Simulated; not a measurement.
Zn4Te3S:
```
CELL_PARAMETERS angstrom
      4.17778     0.00000     0.00000
      0.00000     4.17778     0.00000
      0.00000     0.00000    11.70709
ATOMIC_POSITIONS crystal
  Zn 0.50000 0.00000 0.89853
  S  0.00000 0.00000 0.00000
  Zn 0.00000 0.50000 0.10147
  Te 0.50000 0.50000 0.23433
  Zn 0.50000 0.00000 0.36681
  Te 0.00000 0.00000 0.50000
  Zn 0.00000 0.50000 0.63319
  Te 0.50000 0.50000 0.76567
```

PBEsol in a plane-wave PAW code gives a gap of 1.06 eV without spin–orbit coupling, maximum at Γ, minimum at Γ.

Q: What happens when spin–orbit coupling is switched on?

A: The gap drops by 0.26 eV, to 0.80 eV; maximum at Γ, minimum at Γ.

Q: Give the electron effective mass with spin–orbit coupling.

A: 0.092 mₑ (isotropic).

Q: Give the hole effective mass with spin–orbit coupling.

A: 0.12, 0.12, 0.55 mₑ (principal values).

Space group P-4m2. The start of the workflow was typed in or built on a structure type; neither database checked (COD, Materials Project) lists it. Whether it is the stable phase at ambient conditions was not checked. Symmetry was held in the PBEsol relaxation; its stability against distortions is not shown here.

Potentials: the earlier of the program's two PAW sets. The files were generated under PBE; for other functionals the program regenerates the frozen cores, and for LDA and PBEsol the local potential too.
